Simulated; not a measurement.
Problem. Band gap from LDA minus that from PBEsol (eV), each on its own relaxed cell (plane waves, PAW; no spin–orbit coupling, no Hubbard U), over 20 phases of the class «transition-metal oxides»: what sign and size do you expect?

Solution. Mean -0.04 eV, median -0.02 eV, mean absolute 0.04 eV; eight in ten lie between -0.07 and 0.02 eV, and 25 % are above zero.

Some cases that may be named, with their rank among the 20 from the lowest: FeBiO3, P4mm (Fe on 1a, Bi on 1b, O on 1a, O on 2c) -0.41 eV (rank 1); VBiO4, C2 (V on 2a, Bi on 2b, O on 4c, O on 4c) -0.09 eV (rank 2); Ta2O5, Cmmm (Ta on 4i, O on 4j, O on 4i, O on 2a) -0.02 eV (rank 6); WO3, ReO3 type -0.02 eV (rank 7); SrZrO3, P4mm (Sr on 1b, Zr on 1a, O on 1a, O on 2c) 0.02 eV (rank 18); ZrPbO3, cubic perovskite 0.03 eV (rank 20).

The phases are those computed here (of each formula those with measured values and the lowest at some level), not a balanced benchmark, and neither functional is the truth. Pairs that end in unlike spin orders or unlike minima (c/a over 6 % apart, 30 % for weakly bound crystals), magnets with 4f shells, solids of gases and phases set aside for tests are left out.

1 of the phases carry moments, in the orders computed and without U.

Spin orders computed, not proven ground states: FeBiO3, P4mm (Fe on 1a, Bi on 1b, O on 1a, O on 2c) with LDA antiferromagnetic; FeBiO3, P4mm (Fe on 1a, Bi on 1b, O on 1a, O on 2c) with PBEsol antiferromagnetic. Not the usual ambient phase: FeBiO3, P4mm (Fe on 1a, Bi on 1b, O on 1a, O on 2c); VBiO4, C2 (V on 2a, Bi on 2b, O on 4c, O on 4c). Standing as an ambient phase not checked: WO3, ReO3 type; Ta2O5, Cmmm (Ta on 4i, O on 4j, O on 4i, O on 2a); SrZrO3, P4mm (Sr on 1b, Zr on 1a, O on 1a, O on 2c); ZrPbO3, cubic perovskite. Unstable at this level: WO3, ReO3 type with LDA; SrZrO3, P4mm (Sr on 1b, Zr on 1a, O on 1a, O on 2c) with LDA; SrZrO3, P4mm (Sr on 1b, Zr on 1a, O on 1a, O on 2c) with PBEsol; ZrPbO3, cubic perovskite with LDA; ZrPbO3, cubic perovskite with PBEsol. All cells were relaxed under the symmetry of their starts (and spin orders); stability against distortions was not tested throughout. Cells of antiferromagnets are given as chemical subcells. Named crystals with no word on spin ran without spin polarisation. No Hubbard U is applied. Spin–orbit coupling is left out wherever it is not named.

Potentials: the later of the program's two PAW sets.

The program is a plane-wave DFT code.
